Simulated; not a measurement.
CsICl₂ (space group R-3m)

```xyz
4
Lattice="3.1080 1.7944 4.1100 -3.1080 1.7944 4.1100 0.0000 -3.5888 4.1100" Properties=species:S:1:pos:R:3 pbc="T T T"
Cs     0.0000     0.0000     0.0000
I      0.0000     0.0000     6.1649
Cl     0.0000     0.0000     8.7072
Cl     0.0000     0.0000     3.6227
```

Grid over V/V₀ and (c/a)/(c/a)₀, subscript 0 meaning the relaxed cell; the conventional c axis lies along z; no internal relaxation.

The numbers are results of PBEsol (plane waves to 420 eV, PAW, scalar-relativistic), not measurements. k mesh 7×7×7 (Γ-centred), Fermi-Dirac smearing 0.05 eV. Energies are smeared free energies. As the atoms are clamped, bonds stretch with the cell, which overstates energies and stresses. CsICl2 was relaxed with its symmetry unable to fall. Spin-orbit coupling is left out, though I is heavy.

Changes of ΔE (meV/atom) from the point V/V₀ = 1.000, (c/a)/(c/a)₀ = 1.000 when one coordinate moves alone (two changes are said to add if the coupling is within 5 % of the smaller one, nearly so within 20 %):

```json
[
 {"point": "V/V₀ = 1.000, (c/a)/(c/a)₀ = 0.920", "change": "55.40"},
 {"point": "V/V₀ = 1.000, (c/a)/(c/a)₀ = 0.960", "change": "12.37"},
 {"point": "V/V₀ = 0.920, (c/a)/(c/a)₀ = 1.000", "change": "18.56"},
 {"point": "V/V₀ = 0.960, (c/a)/(c/a)₀ = 1.000", "change": "4.26"},
 {"point": "V/V₀ = 1.040, (c/a)/(c/a)₀ = 1.000", "change": "3.63"},
 {"point": "V/V₀ = 1.080, (c/a)/(c/a)₀ = 1.000", "change": "13.44"},
 {"point": "V/V₀ = 1.000, (c/a)/(c/a)₀ = 1.040", "change": "9.88"},
 {"point": "V/V₀ = 1.000, (c/a)/(c/a)₀ = 1.080", "change": "35.73"}
]
```

What is the change at V/V₀ = 0.920, (c/a)/(c/a)₀ = 1.080, where both move, and how far is it from the sum?

The sum of the single changes is 18.56 + (35.73) = 54.29; the calculation gives 27.31, so the coupling contributes -26.98 (over 20 % of the smaller single change, not additive).

What is the change at V/V₀ = 1.040, (c/a)/(c/a)₀ = 1.040, where both move, and how far is it from the sum?

The sum of the single changes is 3.63 + (9.88) = 13.51; the calculation gives 20.06, so the coupling contributes 6.55 (over 20 % of the smaller single change, not additive).

Do the two effects add at V/V₀ = 0.920, (c/a)/(c/a)₀ = 1.040? Give the computed change.

The sum of the single changes is 18.56 + (9.88) = 28.44; the calculation gives 12.27, so the coupling contributes -16.17 (over 20 % of the smaller single change, not additive).

(A scan under strain: stresses follow from slopes of the energy per volume, elastic moduli from its curvatures.)
